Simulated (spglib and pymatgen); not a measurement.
Space group P-6m2 (No. 187); a = b = 4.1079 Å, c = 4.4085 Å, α = β = 90.00°, γ = 120.00°

| atom | site | symmetry | x | y | z |
|---|---|---|---|---|---|
| Ca | 1e | -6m2 | 0.6667 | 0.3333 | 0.0000 |
| Ga | 1b | -6m2 | 0.0000 | 0.0000 | 0.5000 |
| Si | 1d | -6m2 | 0.3333 | 0.6667 | 0.5000 |

Question: What layers does a cut along (100) meet, and what is the surface unit cell?

Answer: Surface mesh 4.108 Å × 4.408 Å, angle 90.0°, area 18.11 Å². The stacking repeats (up to a lateral shift) every 3.558 Å. Layers (atoms within 0.1 Å grouped), per mesh:

| layer | height (Å) | atoms | gap to next (Å) |
|---|---|---|---|
| 1 | 0.00 | Ga | 1.19 |
| 2 | 1.19 | Si | 1.19 |
| 3 | 2.37 | Ca | 1.19 |

Coordinates from mp-1227042 of the Materials Project (computed, not measured). Analysis: spglib and pymatgen, 0.01 Å.
